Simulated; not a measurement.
ZnSnO3:
```
ZnSnO3
1.0
    2.63235     1.51979     4.67632
   -2.63235     1.51979     4.67632
    0.00000    -3.03958     4.67632
Zn Sn O
2 2 6
Direct
  0.71647   0.71647   0.71647
  0.21647   0.21647   0.21647
  0.99887   0.99887   0.99887
  0.49887   0.49887   0.49887
  0.39171   0.78456   0.10980
  0.78456   0.10980   0.39171
  0.10980   0.39171   0.78456
  0.60980   0.28456   0.89171
  0.89171   0.60980   0.28456
  0.28456   0.89171   0.60980
```

Relaxed with HSE06. Special points in fractions of this cell's reciprocal vectors: Γ (0.000, 0.000, 0.000); T (0.500, 0.500, 0.500); H2 (0.763, 0.237, 0.500); H0 (0.500, -0.237, 0.237); L (0.500, 0.000, 0.000); S0 (0.369, -0.369, 0.000); S2 (0.631, 0.000, 0.369); F (0.500, 0.000, 0.500).

List the band energies nearest the valence-band maximum at these points for plane-wave PAW HSE06.

In eV from the valence-band maximum; about four levels below and three above (degenerate sets whole), none deeper than 8.9 eV; points with the same levels are listed once.

```
k                         below                above
--  ---------------------------  -------------------
Γ   -0.55 -0.55 -0.46 0.00 0.00       3.19 7.84 8.39
T       -0.25 -0.25 -0.25 -0.25  6.43 6.43 9.40 9.40
H2      -0.59 -0.59 -0.26 -0.26  7.26 7.26 8.76 8.76
L       -0.76 -0.76 -0.22 -0.22  6.69 6.69 8.48 8.48
S0      -0.74 -0.58 -0.23 -0.18       6.98 7.25 8.60
F       -0.71 -0.67 -0.24 -0.14       6.86 8.31 8.32
```

Space group R3c. The cell was relaxed with HSE06 under the symmetry of its start. The hybrid was solved on a coarse mesh, the path and, where they were found, the r²SCAN edge points; its band edges are the extreme levels among these. Spin–orbit coupling is left out wherever it is not named.

Potentials: the later of the program's two PAW sets.
